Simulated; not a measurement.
Here is the system:

Ta2O5:
Space group C2/c (No. 15); a = 12.820 Å, b = 4.865 Å, c = 5.532 Å, α = γ = 90.00°, β = 103.81°

| atom | site | symmetry | x | y | z |
|---|---|---|---|---|---|
| Ta | 8f | 1 | 0.1403 | 0.2464 | 0.2661 |
| O | 8f | 1 | 0.3898 | 0.0548 | 0.0248 |
| O | 8f | 1 | 0.2049 | 0.0706 | 0.6276 |
| O | 4e | 2 | 0.0000 | 0.1031 | 0.2500 |
(The calculation used a cell of 14 atoms; values per cell refer to that cell.)

This is the r²SCAN-relaxed structure.

Task: All from plane-wave PAW r²SCAN, unless another level is named. Predict the Bader charges.

Result: Ta +3.05, O -1.30 to -1.16 e.

The start of the workflow was typed in or built on a structure type; neither database checked (COD, Materials Project) lists it. COD files the formula under space group No. 49, so this cell is another polymorph or a model. Whether it is the stable phase at ambient conditions was not checked. The cell was relaxed with r²SCAN under the symmetry of its start; its stability against distortions is not shown here. No spin polarisation was allowed. Scalar-relativistic: spin–orbit coupling is off unless named, which matters more the heavier the elements.

Potentials: the earlier of the program's two PAW sets. The files were generated under PBE; for other functionals the program regenerates the frozen cores, and for LDA and PBEsol the local potential too.
